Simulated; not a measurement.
hypothetical WGe (rock salt)

```yaml
crystal:
  lattice:
    - [0.00000, 2.54883, 2.54883]
    - [2.54883, 0.00000, 2.54883]
    - [2.54883, 2.54883, 0.00000]
  atoms:
    - { symbol: Ge, position: [0.00000, 0.00000, 0.00000] }
    - { symbol: W, position: [0.50000, 0.50000, 0.50000] }
```

Trigonal deformation path: ratio = (stretch along [111]) / (stretch normal to [111]), with the cubic cell at 1. The volume and the fractional atomic positions are held.

Computed with PBEsol (plane waves to 420 eV, PAW, scalar-relativistic). E is the zero-smearing estimate. Compression counts positive. Meshes differ from point to point; differences under 0.01 eV/atom mean nothing. k meshes: 14×14×14, 15×15×15, 16×16×16, 17×17×17. Spin-orbit coupling is left out, though W is heavy. WGe is run without spin polarisation. WGe was placed on the rocksalt prototype; in this space group it isn't among the measured cells at hand, so it is a hypothetical phase, unless it forms under other conditions. WGe was relaxed with its symmetry unable to fall. ΔE is measured from the cubic cell at ratio 1.

Task: Give the computed ΔE (eV/atom) and P (GPa) at ratio = 0.497, 0.669, 0.897, 1.011, 1.240.

Result: 
```tsv
ratio	ΔE (eV/atom)	P (GPa)
0.497	-0.39	-18.8
0.669	-0.15	-8.9
0.897	0.00	-0.7
1.011	0.00	0.0
1.240	-0.11	-3.7
```

(Under strain, the slope of the energy per volume gives the stress and its curvature an elastic modulus.)
